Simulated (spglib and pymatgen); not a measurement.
Space group P-43m (No. 215); a = b = c = 5.370 Å, α = β = γ = 90.00°

| atom | site | symmetry | x | y | z |
|---|---|---|---|---|---|
| V | 1a | -43m | 0.0000 | 0.0000 | 0.0000 |
| Cu | 3d | -42.m | 0.0000 | 0.0000 | 0.5000 |
| S | 4e | .3m | 0.2371 | 0.2371 | 0.2371 |

How many optical modes are there at Γ, of which symmetry, and which show in IR and Raman spectra?

Point group -43m, 8 atoms in the primitive cell, 24 modes. Γ = A1 + E + 2T1 + 5T2. Acoustic: T2. IR active: 4T2. Raman active: A1 + E + 4T2. Silent: 2T1. (Labels as in phonopy's character tables, standard setting.)

Which tensor components does the point group allow?


- Point group = -43m
- Centre of inversion = no
- Chiral (Sohncke) group = no
- Spontaneous polarisation = forbidden
- Dielectric tensor = 1 independent; non-zero ε11, ε22, ε33
- Piezoelectric tensor = 1 independent; non-zero d14, d25, d36
- Elastic tensor = 3 independent; non-zero C11, C12, C13, C22, C23, C33, C44, C55, C66

(Cartesian frame: a along x, b in the xy plane; Voigt indices.)

Structure: Materials Project mp-3762, relaxed with DFT. Worked out with spglib and pymatgen to 0.01 Å.
